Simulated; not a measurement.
**Be2Si: what symmetry allows forces and stress to be**

```
Be Si
1.0
    -0.00565    2.49198    2.50935
     2.60948   -0.09602    2.59971
     2.52870    2.50156   -0.01523
Be Si
2 1
Cartesian
  3.8350 3.7242 3.8657
  1.2975 1.1734 1.2281
  0.0000 0.0000 0.0000
```

The calculation used an electronic-structure code, DFT PBEsol, scalar-relativistic, plane waves, PAW.

Settings: cutoff 420 eV, Γ-centred mesh 12×12×12 on the computed 3-atom cell, Gaussian smearing of 0.10 eV; no spin polarisation.

This distorted cell has space group P-1, with 2 operations.

Q: Without a calculation: in which directions can each atom feel a force?

A: A force must be left unchanged by every operation that keeps its atom in place, so it lies in the space that those operations leave fixed. Atoms that the group maps onto each other feel forces of one size.
```
atom site symmetry operations at the site equivalent to atom allowed force (Cartesian)
 Be1              1                       1                   1              any direction
 Be2              1                       1                   1              any direction
 Si3             -1                       2                   3                       none
```

That leaves 3 independent force components of 9. A relaxation in this cell that keeps the symmetry moves the atoms in these directions alone.

Q: And the stress tensor?

A: It must be invariant under the point group, which leaves 6 independent components.

Q: Do the computed values obey this?

A: Yes. Forces (eV/Å):
```
Be1 -0.180 -0.208 -0.482
Be2  0.180  0.208  0.482
Si3  0.000  0.000  0.000
```

Stress (GPa, compression positive, xx yy zz yz xz xy): 9.86 10.89 10.13 5.24 -0.51 7.45. The program imposes the same operations on density, forces and stress, so this confirms the analysis and is no independent test of the calculation.

Timing: the PBEsol single point behind this (3 atoms in its input) took 7.1 s (wall time) on one thread (processor not recorded). The program was a development build.
